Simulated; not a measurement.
Crystals of one structure type (rock salt) and one family of elements, relaxed and computed with DFT-HSE06 with PAW potentials.

| crystal | V (Å³/atom) | B₀ by P(V) fit (GPa) |
|---|---|---|
| BeSe | 14.63 | 95.0 |
| MgS | 17.52 | 80.1 |
| BaO | 21.15 | 75.4 |
| CaS | 23.13 | 60.1 |
| MgTe | 26.09 | ? |
| BaS | 32.89 | 44.1 |
| BaTe | 43.71 | 30.2 |

Problem. Fit a straight line to ln B₀ against ln V and predict the withheld value.

Solution. Least squares on the 6 shown rows: ln B₀ = -1.04 × ln V + (7.387), with a scatter of 6 %. For MgTe this gives 54.3. The run itself gave 50.6, slightly further from the line than the scatter.

Constructed cells (a structure type filled with these elements, in neither database checked): BeSe, rock salt. Standing as an ambient phase not checked: MgTe, rock salt. All cells were relaxed under the symmetry of their starts (and spin orders); stability against distortions was not tested throughout. Spin–orbit coupling is left out wherever it is not named.

Potentials: the later of the program's two PAW sets.
